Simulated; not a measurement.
Settings compared: CaYb2Rh2

The command:

```bash
dft run input.yaml --threads 1 --pin off --max-ram 2560MiB --backend cpu --events-out ev --progress --plain --runs-dir out
```

Input:

```yaml
crystal:
  lattice:
    - [0.0, 4.43724, 0.0]
    - [4.43724, 0.0, 0.0]
    - [2.21862, 2.21862, -5.712506]
  atoms:
    - { symbol: Rh, position: [0.38767, 0.38767, 0.22466] }
    - { symbol: Rh, position: [0.61233, 0.61233, 0.77534] }
    - { symbol: Ca, position: [0.0, 0.0, 0.0] }
    - { symbol: Yb, position: [0.75, 0.25, 0.5] }
    - { symbol: Yb, position: [0.25, 0.75, 0.5] }
  symmetry: { tolerance: 0.0003 }
kpoints:
  mp_grid: { grid: [4, 4, 4], shift: [0, 0, 0] }
magnetization:
  spin_polarized: false
scf:
  occupations: { method: fermi_dirac, width: 0.0936 }
hamiltonian:
  pseudopotentials: { kind: paw }
  xc: pbe
basis:
  ecutwfc: 420
output:
  forces: true
  stress: true
  eigenvalues: true
```

Origin of the cell: a known structure type with other elements, at an estimated volume, so it need not be a known compound.

Output of this run (shortened):

```
Pseudopotentials: kind: paw
Pseudopotential: Rh, paw, valence charge 17, recommended cutoff 420 eV (normal), Rh.paw
Pseudopotential: Ca, paw, valence charge 10, recommended cutoff 420 eV (normal), Ca.paw
Pseudopotential: Yb, paw, valence charge 24, recommended cutoff 420 eV (normal), Yb.paw
Functional definition: PBE
  exchange = pbe_x(kappa = kappa, mu = beta*pi^2/3)
  correlation = pbe_c(beta = beta)
Crystal: 5 atoms, lattice volume = 112.474 Å³
Basis set: ecut = 420 eV, 2187 PW (Γ), exchange–correlation on 60×60×90 points (8 copies of the dense FFT grid, shifted against one another)
Bands: 56, of which v1, the nominal top of the filled ones, is band 46 counted from 1 (45 counted from 0)
Symmetry: 16 space group operations
Space group: I4/mmm (ITA 139), of the structure as read, at distance tolerance 1.4e-3 Å
[… 7 lines left out …]
Initial density: superposition of atomic densities (neutral atoms: chi_scale 0, normalization atom), corrected by the library's trained network
Functional: x = pbe(κ = 0.804, μ = 0.219515), c = pbe(β = 0.066725)
SCF iter   1: F=—  HF=-42214.037009 eV  Δρ=1.06e-2  dr2=1.21e-1
SCF iter   2: F=—  HF=-42214.029403 eV  Δρ=4.10e-3  dr2=2.17e-2  defer=2
SCF iter   3: F=—  HF=-42214.027072 eV  Δρ=1.09e-3  dr2=2.21e-3  defer=2
SCF iter   4: F=—  HF=-42214.026794 eV  Δρ=6.13e-4  dr2=5.35e-4  defer=2
SCF iter   5: F=—  HF=-42214.026755 eV  Δρ=3.79e-4  dr2=1.92e-4  defer=2
SCF iter   6: F=—  HF=-42214.026666 eV  Δρ=1.07e-4  dr2=1.94e-5  defer=2
SCF iter   7: F=—  HF=-42214.026663 eV  Δρ=3.40e-5  dr2=1.55e-6  defer=2
SCF iter   8: F=—  HF=-42214.026663 eV  Δρ=1.82e-5  dr2=4.60e-7  defer=2
SCF iter   9: F=—  HF=-42214.026663 eV  Δρ=6.42e-6  dr2=5.57e-8
SCF iter  10: F=-42214.026663 eV  HF=-42214.026663 eV  Δρ=2.39e-6  dr2=5.99e-9
SCF 1 converged in 10 iterations: F = -42214.026663 eV  dr2 = 5.99e-9
SCF converged after 10 iterations
Free energy (F): -42214.026663 eV
Harris-Foulkes:  -42214.026663 eV  (|F-HF|=2.76e-9)
Internal energy: -42213.752256 eV  (E = F + TS)
E sigma→0 (E₀):  -42213.889459 eV
Entropy (-TS):   -0.274407 eV (-54.881 meV/atom)
Fermi energy:    13.933844 eV
--- Per-component energies (eV) ---
  E_band       = -340.381447
  E_kinetic    = 2166.087872
  E_local      = -17996.096044  (includes V_loc(G=0)·N_el)
  E_nonlocal   = 1842.618108
  E_hartree    = 7572.006308
  E_xc         = -918.915348
  E_vxc        = -1149.803362  (∫ρ·V_xc dr)
  E_paw        = -22722.954113  (= ΣΔE_a)
  E_vpaw       = -347.195669  (= ΣTr[D̂ρ^β])
  E_aug_tail   = 0.001772  (compensation charges beyond the density's cutoff)
  E_ewald      = -12156.500811
  E_smearing   = -0.274407  (= −TS)
  Σ components = -42214.026663   (vs F -42214.026663, Δ=0.00e0)
--- Forces (eV/Å), atoms counted from 1 ---
  atom   1  Rh    -0.000000     0.000000     0.692460
  atom   2  Rh     0.000000     0.000000    -0.692460
  atom   3  Ca     0.000000     0.000000     0.000000
  atom   4  Yb    -0.000000     0.000000     0.000000
  atom   5  Yb     0.000000     0.000000    -0.000000
  max |Σ_I F_I| component: 1.11e-16 eV/Å
--- Stress (GPa, compression-positive) ---
        6.575594       0.000000      -0.000000
        0.000000       6.575594      -0.000000
       -0.000000      -0.000000       6.490169
  P = ⅓ Tr σ = 6.5471 GPa (65.471 kbar)
```

The same input was run again with these changes:

1. `scf.lower_state_search` default → "off"; `basis.ecutrho_ratio` default → 12
2. `hamiltonian.pseudopotentials` { kind: paw } → { kind: nc }
3. `hamiltonian.hubbard` default → { sites: [{ species: Yb, l: f, u_eff: 3.0 }], double_counting: fll }

| run | end | SCF iterations | P (GPa) | max force component (eV/Å) | moment (μB) | ΔE(σ→0) (meV/atom) |
| --- | --- | --- | --- | --- | --- | --- |
| base | converged | 10 | 6.55 | 0.692 | – | 0 |
| 1 | converged | 10 | 6.55 | 0.692 | – | 0.01 |
| 2 | input refused | 0 | – | – | – | – |
| 3 | converged | 16 | 7.00 | 0.847 | – | – |

Energies are compared only where functional, datasets, charge and starting cell are the same.

Caveats of the base run: f shells without a U or exact exchange are poorly placed; no spin polarisation, so a magnetic state may lie lower; no spin-orbit coupling, though heavy elements are present; the k mesh is coarse if the cell is a metal.

The base run took 7.9 s on 1 thread of Arm Neoverse V1, on a shared host, peak memory 0.45 GiB, from the program's own first density.
